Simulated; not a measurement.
Formation energies in the Ba–S system, lowest calculated structure of each composition. All values below come from PBE (plane waves to 420 eV, PAW, scalar-relativistic). Element references, the lowest calculated here: Ba (Im-3m), S (Fddd).

| phase | x(S) | space group | E_f (eV/atom) |
|---|---|---|---|
| Ba | 0.000 | Im-3m | 0.00 |
| BaS | 0.500 | Fm-3m | -2.13 |
| BaS2 | 0.667 | C2/c | -1.46 |
| BaS3 | 0.750 | P-42₁m | -1.09 |
| S | 1.000 | Fddd | 0.00 |

Problem. Construct the convex hull: which compounds lie on it, and how far above it are the others?

Solution. On the hull: BaS, BaS2. Within about 0.01 eV/atom of decomposing, too close to call: BaS3. 

Problem. Work out the energy of BaS against the hull of the other phases.

Solution. At x(S) = 0.500 the tie line joins Ba and BaS2; the lever rule gives atom fractions 0.25 and 0.75. The mixture has E_f = 0.25 × (0.00) + 0.75 × (-1.46) = -1.09 eV/atom, and BaS has -2.13. So BaS → 0.5 Ba + 0.5 BaS2 costs 1.04 eV/atom: BaS is stable against it.

Hull of the energies calculated here, no anion corrections, zero temperature, no zero-point energy; an uncalculated phase could lie lower. Values are rounded to 0.01 eV/atom. The compounds carry no spin polarisation.
